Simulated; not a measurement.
GaRu$_{3}$C (anti-perovskite, Pm-3m), a = 3.978 Å, b = 3.978 Å, c = 3.978 Å, α = 90.00°, β = 90.00°, γ = 90.00°.

Relaxed with PBEsol.

**Question.** Decompose the optical modes at the zone centre into irreducible representations, and say which are infrared and Raman allowed.

**Answer.** Point group m-3m: Γ_opt = 3T1u + T2u. Infrared: T1u. Raman: none.

**Question.** Assign frequencies (DFPT, DFT-PBEsol with PAW potentials).

**Answer.** T2u 43i, T1u 126, T1u 171, T1u 565 cm⁻¹.

The start of the workflow was typed in or built on a structure type; neither database checked (COD, Materials Project) lists it. Its standing as an ambient phase is unchecked. The cell was relaxed with PBEsol under the symmetry of its start; phonons show weakly imaginary modes. No spin polarisation was allowed. As this level gives no gap, phonon frequencies hold no LO–TO term and depend on the k-mesh and smearing (Fermi–Dirac, 0.1 eV here).

Potentials: the earlier of the program's two PAW sets. The files were generated under PBE; for other functionals the program regenerates the frozen cores, and for LDA and PBEsol the local potential too.
